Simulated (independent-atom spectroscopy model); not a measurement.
X-ray reflectivity of NbN / NiO / Si

Calculated: specular X-ray reflectivity by Parratt recursion with Névot-Croce roughness and Henke factors; no beam divergence or background; θ is the grazing angle of incidence, not 2θ. Photon energy 17479.3 eV; layers from the top.

| layer | density (g/cm³) | thickness (nm) | roughness of its top (nm) |
| --- | --- | --- | --- |
| NbN | 8.05 | 11.5 | 0.62 |
| NiO | 6.01 | 30.7 | 0.46 |
| Si | 2.33 | substrate | 0.43 |

(θ (°), log₁₀ R): (0.060, 0.00), (0.070, -0.01), (0.080, -0.01), (0.090, -0.01), (0.100, -0.01), (0.110, -0.01), (0.120, -0.01), (0.130, -0.01), (0.140, -0.02), (0.150, -0.02), (0.160, -0.05), (0.170, -0.28), (0.180, -0.26), (0.190, -0.72), (0.200, -0.66), (0.210, -0.83), (0.220, -1.64), (0.230, -1.36), (0.240, -1.36), (0.250, -2.14), (0.260, -1.95), (0.270, -1.55), (0.280, -1.75), (0.290, -2.36), (0.300, -1.98), (0.310, -1.73), (0.320, -1.90), (0.330, -2.50), (0.340, -2.49), (0.350, -2.14), (0.360, -2.23), (0.370, -2.83), (0.380, -3.32), (0.390, -2.59), (0.400, -2.53), (0.410, -2.98), (0.420, -3.63), (0.430, -2.80), (0.440, -2.59), (0.450, -2.78), (0.460, -3.39), (0.470, -3.26), (0.480, -2.83), (0.490, -2.82), (0.500, -3.18), (0.510, -4.05), (0.520, -3.47), (0.530, -3.17), (0.540, -3.32), (0.550, -4.10), (0.560, -4.23), (0.570, -3.48), (0.580, -3.40), (0.590, -3.78), (0.600, -4.69), (0.610, -3.77), (0.620, -3.44), (0.630, -3.51), (0.640, -3.99), (0.650, -4.61)

The reflectivity stays below one half from 0.19° on. Away from its ends the grid shows 11 minima deeper than 0.02 in log₁₀ R, and log₁₀ R is -4.6 at 0.65°.
